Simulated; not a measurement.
# Li₂Pt: stiffness from a series of strains

```
CELL_PARAMETERS angstrom
4.18600 0.00000 0.00000
-2.09300 3.62518 0.00000
0.00000 0.00000 2.66100
ATOMIC_POSITIONS crystal
Li 0.33333 0.66667 0.50000
Li 0.66667 0.33333 0.50000
Pt 0.00000 0.00000 0.00000
```

Atom numbers follow the list: Li1, Li2, Pt3.

Conventional cell: a = 4.186 Å, b = 4.186 Å, c = 2.661 Å, α = 90.00°, β = 90.00°, γ = 120.00°. Li (atom 1) is surrounded by 5 Li at 2.42 to 2.66 Å and 6 Pt at 2.76 Å. Pt (atom 3) is surrounded by 2 Pt at 2.66 Å and 12 Li at 2.76 Å.

The cell comes from COD entry 1523301, which wasn't checked; take it as a given geometry.

Spin–orbit coupling is left out, though it moves levels of the heavy atoms by tenths of an eV or more.

These are results of an electronic-structure code, DFT, LDA, all-electron LAPW, scalar-relativistic, not measurements.

Settings: a Γ-centred 9×9×12 k mesh, Fermi–Dirac smearing of 0.03 eV, basis error target 1 meV/atom, no spin polarisation.

The strain is applied along the Cartesian axes of the cell as listed (the other components stay zero). Fractional coordinates are held (clamped ions).

σ is the change of stress from the unstrained cell, whose pressure is -4.41 GPa (positive in compression); in σ tension is positive, so slopes are stress–strain coefficients at that pressure. In a metal the k mesh adds noise.

Only quantities that a quadratic follows smoothly over the whole series are listed; rougher ones are left out.

```
εxx = εyy  σzz (GPa)  σxx (GPa)
  -0.0200      -1.45      -2.60
   0.0000       0.00       0.00
   0.0100       0.76       1.08
   0.0200       1.50       2.04
```

(1) Fit the series and read off the stiffness at zero strain.

(2) One run, at εxx = εyy = -0.0100, is withheld. Predict its row.

Results:

(1) Least-squares fits y = p0 + p1 x + p2 x² to the rows give σzz (GPa): p1 = 73.9, p2 = 48; σxx (GPa): p1 = 116, p2 = -690. So C13 + C23 = 74 GPa and C11 + C12 = 116 GPa, for these axes.

(2) The fits give -0.73, -1.23; the run gave -0.68, -1.24.

Run times: 5 timed runs behind this (inputs of 3 atoms) needed 15 to 46 s of wall time each (median 17 s), on one thread of Arm Neoverse V1 or Intel Xeon 6975P-C (Granite Rapids). Launch command: `dft run input.yaml --threads 1 --pin off --max-ram 4096MiB --backend cpu --events-out ev --progress --plain --runs-dir out`. The hosts were shared, and the program was a development build.
